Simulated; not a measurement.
ZrS$_{2}$ (CdI2 type)

```yaml
crystal:
  lattice:
    - [3.63482, 0.00000, 0.00000]
    - [-1.81741, 3.14785, 0.00000]
    - [0.00000, 0.00000, 5.71966]
  atoms:
    - { symbol: Zr, position: [0.00000, 0.00000, 0.00000] }
    - { symbol: S, position: [0.33333, 0.66667, 0.25534] }
    - { symbol: S, position: [0.66667, 0.33333, 0.74466] }
```

In this cell atom 3 (S, nearest neighbour Zr at 2.557 Å; its periodic images, 3.6 Å or more away, move with it) is moved by s along Cartesian z, unit vector (0.000, 0.000, 1.000); all other atoms and the cell stay fixed.

Calculation: PBE-D3(BJ) (plane waves to 420 eV, PAW, scalar-relativistic). k mesh 8×8×5 (Γ-centred), Fermi-Dirac smearing 0.05 eV. E stands for the smeared free energy. As the smearing reaches across the gap at some points, energies and forces of such displacements shift with the k mesh and the smearing. ZrS2 is run without spin polarisation. ZrS2 was relaxed with its symmetry unable to fall. The zero of ΔE is the undisplaced structure. The last digit holds for this mesh only.

```tsv
s (Å)	ΔE (meV/cell)
-0.770	2177.8
-0.616	1504.2
-0.462	904.8
-0.308	425.2
-0.154	111.4
0.000	0.0
0.154	117.9
0.308	480.7
0.462	1089.0
0.616	withheld
0.770	2937.6
```

Task: Fit a polynomial form (powers 2, 3, 4) to the given rows and predict ΔE at s = 0.616.

Result: Least squares on the 10 given rows: ΔE = (4847)·s² + (841.6)·s³ + (-903.2)·s⁴, in meV/cell with s in Å; root-mean-square residual 5.68 meV/cell. At 0.616 the fit gives 1905.9 meV/cell; the calculation gives 1923.2 meV/cell, so the interpolation is off by -17.3 (-0.9 %). The quadratic term alone would give 1839.2 meV/cell.

(A displaced cell: forces are minus the slopes of the energy, force constants its curvatures, and phonons follow from these.)
